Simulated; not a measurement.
Na4IrO4:
```xyz
18
Lattice="7.1222 0.0000 0.0000 0.0000 7.1222 0.0000 0.0000 0.0000 4.7120" Properties=species:S:1:pos:R:3 pbc="T T T"
Na     5.7136     2.9062     0.0000
Na     4.9697     0.6549     2.3560
Na     4.2160     5.7136     0.0000
Na     6.4673     4.9697     2.3560
Ir     0.0000     0.0000     0.0000
O      6.5245     5.3064     0.0000
O      4.1589     5.3769     2.3560
O      1.8158     6.5245     0.0000
O      1.7453     4.1589     2.3560
Na     2.1525     6.4673     2.3560
Na     1.4086     4.2160     0.0000
Na     0.6549     2.1525     2.3560
Na     2.9062     1.4086     0.0000
Ir     3.5611     3.5611     2.3560
O      2.9633     1.7453     2.3560
O      0.5978     1.8158     0.0000
O      5.3769     2.9633     2.3560
O      5.3064     0.5978     0.0000
```
The run is spin-polarised.

This is the PBEsol-relaxed structure.

### Question
All from PBEsol (plane waves, PAW), unless another level is named. Predict the magnetic order.

### Answer
antiferromagnetic.

### Question
What about the Bader charges?

### Answer
Na +0.85, Ir +1.16, O -1.14 e.

Space group I4/m. The first step of the workflow began from a Materials Project structure, measured or hypothetical; the Crystallography Open Database copy checked does not list it. Whether it is the stable phase at ambient conditions was not checked. The cell was relaxed with PBEsol under the symmetry of its start, as lowered by the spin order; whether a distortion lowers the energy is not shown. Spin order of the final state: antiferromagnetic, chosen from 5 collinear starts compared on coarse meshes (ties went to the first, and starts can fall back to one state), not a proven ground state. No Hubbard U is applied. Scalar-relativistic: spin–orbit coupling is off unless named, which matters more the heavier the elements.

Potentials: the later of the program's two PAW sets.
